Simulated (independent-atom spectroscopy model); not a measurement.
## Simulated characterisation of CeSiIr

Density 9.613 g/cm³ (from a cell in the Crystallography Open Database); formula mass 360 g/mol; mass fractions Ce 38.9 %, Si 7.8 %, Ir 53.3 %.

**X-ray optical constants.** With n = 1 − δ + iβ, δ and β are computed by summing Henke factors over the formula unit; they are rough near edges. The attenuation length counts photoabsorption alone, and no critical angle is given where β exceeds 0.3 δ.

| hν (eV) | δ | β | attenuation length (μm) | critical angle (°) |
| --- | --- | --- | --- | --- |
| 392.4 | 4.257e-03 | 2.944e-03 | 0.0854 | – |
| 524.9 | 2.792e-03 | 1.649e-03 | 0.114 | – |
| 590 | 2.337e-03 | 1.264e-03 | 0.132 | – |
| 611 | 2.203e-03 | 1.158e-03 | 0.139 | – |
| 676.8 | 1.831e-03 | 8.957e-04 | 0.163 | – |
| 1486.7 | 5.477e-04 | 2.041e-04 | 0.325 | – |
| 9520 | 1.747e-05 | 1.611e-06 | 6.43 | 0.339 |
| 12398.4 | 1.022e-05 | 9.853e-07 | 8.08 | 0.259 |
| 22162.9 | 3.340e-06 | 1.636e-07 | 27.2 | 0.148 |

The total electron density is 2.39 per Å³.

**Electron mean free paths.** Calculated: TPP-2M for λ, Dirac partial waves of free atoms for elastic scattering, and the effective attenuation length L = λ(1 − 0.738 ω), ω being the single-scattering albedo. The TPP-2M gap parameter is set to 0, which shortens the paths if the solid is an insulator. Both formulas are extrapolated above 2 keV.

TPP-2M valence count per formula unit: 22; free-electron plasmon energy 22.1 eV.

```
energy (eV)  inelastic λ (nm)  elastic (nm)  transport (nm)  albedo  attenuation length (nm)
        100             0.477         0.214            1.01   0.321                    0.364
        269             0.713         0.372            1.71   0.294                    0.558
       1200              1.97         0.843            5.11   0.278                     1.57
       2000              2.93          1.12            9.05   0.244                     2.40
       3000              4.04          1.41            15.0   0.212                     3.41
       4680              5.80          1.83            27.3   0.175                     5.05
       5000              6.13          1.90            29.8   0.171                     5.36
      10000              10.9          2.93            80.2   0.120                     9.95
```

**Photoelectron survey.** Simulated without chemical shifts from Dirac-Slater cross sections, dipole angular factors and TPP-2M paths; analyser transmission is flat. The TPP-2M gap parameter is set to 0, which shortens the paths if the solid is an insulator. At this photon energy non-dipole terms are ignored and TPP-2M is extrapolated. Listed are full shells bound by more than 14 eV, with kinetic energy above 150 eV and area above 1 % of the strongest (a doublet is listed only if both partners pass the cuts on binding and kinetic energy, and then whole if its stronger partner passes 1 %); Auger lines and the 2s levels of N, O and F are left out, and shallow levels are bands in real solids.

Conditions: photon energy 5414.7 eV, 60° between source and analyser.

| binding energy (eV) | assignment | relative intensity |
| --- | --- | --- |
| 17.0 | Ce 5p3/2 | 1.7 |
| 19.8 | Ce 5p1/2 | 0.96 |
| 37.8 | Ce 5s | 1.2 |
| 48.0 | Ir 5p3/2 | 4.8 |
| 60.8 | Ir 4f7/2 | 3.8 |
| 63.0 | Ir 5p1/2 | 2.7 |
| 63.8 | Ir 4f5/2 | 3.1 |
| 95.2 | Ir 5s | 2.6 |
| 109.0 | Ce 4d | 9.1 |
| 149.7 | Si 2s | 2.0 |
| 206.5 | Ce 4p3/2 | 10.8 |
| 223.2 | Ce 4p1/2 | 6.0 |
| 291.0 | Ce 4s | 6.2 |
| 296.3 | Ir 4d5/2 | 25.1 |
| 311.9 | Ir 4d3/2 | 18.8 |
| 495.8 | Ir 4p3/2 | 27.4 |
| 577.8 | Ir 4p1/2 | 14.5 |
| 691.1 | Ir 4s | 11.8 |
| 883.8 | Ce 3d5/2 | 25.7 |
| 902.4 | Ce 3d3/2 | 18.6 |
| 1187.0 | Ce 3p3/2 | 43.7 |
| 1274.0 | Ce 3p1/2 | 23.6 |
| 1436.0 | Ce 3s | 20.9 |
| 1839.0 | Si 1s | 24.1 |
| 2040.0 | Ir 3d5/2 | 100.0 |
| 2116.0 | Ir 3d3/2 | 72.7 |
| 2551.0 | Ir 3p3/2 | 75.4 |
| 2909.0 | Ir 3p1/2 | 34.1 |
| 3174.0 | Ir 3s | 22.4 |
